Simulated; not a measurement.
BaTiO₃:
```cif
data_Ba2O6Ti2
_chemical_formula_sum 'Ba2 Ti2 O6'
_space_group_name_H-M_alt 'P63/mmc'
_space_group_IT_number 194
_space_group_name_Hall '-P 6c 2c'
_cell_length_a 5.83046
_cell_length_b 5.83046
_cell_length_c 5.09281
_cell_angle_alpha 90.000
_cell_angle_beta 90.000
_cell_angle_gamma 120.000
loop_
_atom_site_label
_atom_site_type_symbol
_atom_site_symmetry_multiplicity
_atom_site_Wyckoff_symbol
_atom_site_fract_x
_atom_site_fract_y
_atom_site_fract_z
_atom_site_occupancy
Ba1 Ba 2 d 0.66667 0.33333 0.25000 1
Ti1 Ti 2 a 0.00000 0.00000 0.00000 1
O1 O 6 h 0.14996 0.29991 0.25000 1
```

Relaxed at zero pressure with DFT-PBE with PAW potentials.

Q: The volume is lowered by 3 % and shape and atoms relax at that volume. What pressure results, and how do the axes share the change?

A: 2.5 GPa; a -1.2 %, b -1.2 %, c -0.7 %; the energy rises by 3 meV/atom.

Q: The gap sampled on the k-mesh is 1.72 eV before. And after?

A: 1.68 eV.

Q: Give the new structure.

A: 
Space group P6₃/mmc (No. 194); a = b = 5.7614 Å, c = 5.0591 Å, α = β = 90.00°, γ = 120.00°

| atom | site | symmetry | x | y | z |
|---|---|---|---|---|---|
| Ba | 2d | -6m2 | 0.6667 | 0.3333 | 0.2500 |
| Ti | 2a | -3m. | 0.0000 | 0.0000 | 0.0000 |
| O | 6h | mm2 | 0.1517 | 0.3033 | 0.2500 |

The phase is kept; no other phase was compared at this pressure.

Space group P6_3/mmc. The cell is a constructed one: a structure type filled with these elements; the Crystallography Open Database files this formula in space group No. 194, but the cells were not matched. It is not the phase usual at ambient conditions (space group No. 99). The cell was relaxed with PBE under the symmetry of its start; whether a distortion lowers the energy is not shown. The run is not spin-polarised. Scalar-relativistic: spin–orbit coupling is off unless named, which matters more the heavier the elements.

Potentials: the later of the program's two PAW sets.
